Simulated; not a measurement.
Data:

YOF:
```cif
data_F2O2Y2
_chemical_formula_sum 'Y2 O2 F2'
_space_group_name_H-M_alt 'P4/nmm :1'
_space_group_IT_number 129
_space_group_name_Hall 'P 4ab 2ab -1ab'
_cell_length_a 3.81077
_cell_length_b 3.81077
_cell_length_c 5.42168
_cell_angle_alpha 90.000
_cell_angle_beta 90.000
_cell_angle_gamma 90.000
loop_
_space_group_symop_operation_xyz
  'x, y, z'
  '-y+1/2, x+1/2, z'
  '-x, -y, z'
  'y+1/2, -x+1/2, z'
  'x+1/2, -y+1/2, -z'
  '-y, -x, -z'
  '-x+1/2, y+1/2, -z'
  'y, x, -z'
  '-x+1/2, -y+1/2, -z'
  'y, -x, -z'
  'x+1/2, y+1/2, -z'
  '-y, x, -z'
  '-x, y, z'
  'y+1/2, x+1/2, z'
  'x, -y, z'
  '-y+1/2, -x+1/2, z'
loop_
_atom_site_label
_atom_site_type_symbol
_atom_site_symmetry_multiplicity
_atom_site_Wyckoff_symbol
_atom_site_fract_x
_atom_site_fract_y
_atom_site_fract_z
_atom_site_occupancy
Y1 Y 2 c 0.00000 0.50000 0.28866 1
O1 O 2 b 0.50000 0.50000 0.50000 1
F1 F 2 a 0.00000 0.00000 0.00000 1
```

This is the PBEsol-relaxed structure.

Question: All from DFT-PBEsol with PAW potentials, unless another level is named. Predict the gap with spin–orbit coupling.

Answer: 5.03 eV.

Question: Next, the electron effective mass?

Answer: 0.47, 0.47, 0.67 mₑ (principal values).

Question: What about the smallest direct gap on the standard path?

Answer: 5.29 eV.

Question: And the conduction-band minimum?

Answer: at Γ.

Question: And the weight of the valence-edge state by species (Voronoi cells)?

Answer: O 91 %, Y 8 %.

The first step of the workflow began from a Materials Project structure, measured or hypothetical; the Crystallography Open Database copy checked does not list it. COD files the formula under space group No. 166, so this cell is another polymorph or a model. Whether it is the stable phase at ambient conditions was not checked. The cell was relaxed with PBEsol under the symmetry of its start; its stability against distortions is not shown here. The run is not spin-polarised. Spin–orbit coupling is left out wherever it is not named.

Potentials: the later of the program's two PAW sets.
